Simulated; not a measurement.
In DFT-PBE with PAW potentials, TeMo in the rock salt structure (Fm-3m) relaxes to a = 5.566 Å. Mo has 6 nearest neighbours from 2.78 Å (octahedral); Te has 6 nearest neighbours from 2.78 Å (octahedral). Its formation energy from the elements is 0.91 eV/atom, with no fitted shifts.

Electronic character: metallic (no gap). Gap from PBE with spin–orbit coupling: none (metallic).

An equation-of-state fit gives a bulk modulus of 1130 kbar.

The start of the workflow was typed in or built on a structure type; neither database checked (COD, Materials Project) lists it. Whether it is the stable phase at ambient conditions was not checked. The PBE relaxation kept the symmetry of its start; whether a distortion lowers the energy is not shown. The run is not spin-polarised. Its formation energy is positive at this level, so the cell may be metastable or incomplete. The references are the lowest solids computed at this level, not always the standard phases. Spin–orbit coupling is left out wherever it is not named.

Potentials: the later of the program's two PAW sets.
